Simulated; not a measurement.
Given:

NiSb (NiAs type, P6_3/mmc), a = 3.9301 Å, b = 3.9301 Å, c = 5.1237 Å, α = 90.00°, β = 90.00°, γ = 120.00°.

This is the r²SCAN-relaxed structure.

**Question.** All from plane-wave PAW r²SCAN, unless another level is named. Give the electronic character.

**Answer.** metallic (no gap).

**Question.** What about the formation energy from the elements (no fitted shifts)?

**Answer.** -0.26 eV/atom.

**Question.** Predict the density of states at the Fermi level.

**Answer.** 0.42 states/eV per atom (mean over ±0.08 eV).

**Question.** Next, the gap with spin–orbit coupling?

**Answer.** none (metallic).

Symmetry was held in the r²SCAN relaxation. The workflow began spin-polarised and lost its moments. The references are the lowest solids computed at this level, not always the standard phases. Spin–orbit coupling is left out wherever it is not named.

Potentials: the later of the program's two PAW sets.
